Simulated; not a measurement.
IrO2 (rutile, P4_2/mnm) at seven volumes, DFT-LDA with PAW potentials, shape and atoms relaxed at each. One row is withheld.

```
V (Å³/atom)  P (GPa)
-----------  -------
9.346          36.56
9.654              ?
9.962          10.23
10.270          0.00
10.579         -8.64
10.887        -15.92
11.195        -22.03
```

**Question.** Fit the shown pressures and predict the withheld one.

**Answer.** Third-order Birch–Murnaghan: P = (3/2)B₀(x^(7/2) − x^(5/2))[1 + (3/4)(B′ − 4)(x − 1)] with x = (V₀/V)^(2/3). Least squares on the six rows gives V₀ = 10.270 Å³/atom, B₀ = 311.8 GPa, B′ = 4.61. At V = 9.654, x = 1.0421 and P = 22.25 GPa. The run itself gave 22.31 GPa.

Symmetry was held in the LDA relaxation. The run is not spin-polarised. Scalar-relativistic: spin–orbit coupling is off unless named, which matters more the heavier the elements.

Potentials: the earlier of the program's two PAW sets. The files were generated under PBE; for other functionals the program regenerates the frozen cores, and for LDA and PBEsol the local potential too.
